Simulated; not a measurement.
BiPt:
```
CELL_PARAMETERS angstrom
      4.42876     0.00000     0.00000
     -2.21438     3.83542     0.00000
      0.00000     0.00000     5.56883
ATOMIC_POSITIONS crystal
  Bi 0.33333 0.66667 0.25000
  Bi 0.66667 0.33333 0.75000
  Pt 0.00000 0.00000 0.50000
  Pt 0.00000 0.00000 0.00000
```

Relaxed with PBE. Special points in fractions of this cell's reciprocal vectors: Γ (0.000, 0.000, 0.000); M (0.500, 0.000, 0.000); K (0.333, 0.333, 0.000); A (0.000, 0.000, 0.500); L (0.500, 0.000, 0.500); H (0.333, 0.333, 0.500).

Task: List the band energies nearest the Fermi level at these points for DFT-PBE with PAW potentials.

Result: In eV from the Fermi level; about four levels below and three above (degenerate sets whole), none deeper than 8.9 eV; points with the same levels are listed once.

| k | below | above |
|---|---|---|
| Γ | -2.74 -2.74 -1.54 -1.54 | 0.25 0.25 1.02 |
| M | -2.17 -1.64 -1.52 -1.47 | 2.09 4.12 4.12 |
| K | -1.59 -1.59 -1.38 -0.16 -0.16 | 0.28 0.28 3.21 |
| A | -2.89 -2.89 -2.89 -2.89 -1.72 -1.72 | 2.28 2.28 2.28 2.28 |
| L | -2.64 -2.64 -2.52 -2.52 | 0.63 0.63 1.07 1.07 |
| H | -2.00 -2.00 -1.41 -1.41 | 4.30 4.30 5.41 5.41 |

Space group P6_3/mmc (NiAs type). The first step of the workflow began from a Materials Project structure, measured or hypothetical; the Crystallography Open Database files this formula in space group No. 194, but the cells were not matched. Its standing as an ambient phase is unchecked. The cell was relaxed with PBE under the symmetry of its start; its stability against distortions is not shown here. No spin polarisation was allowed. Scalar-relativistic: spin–orbit coupling is off unless named, which matters more the heavier the elements.

Potentials: the later of the program's two PAW sets.
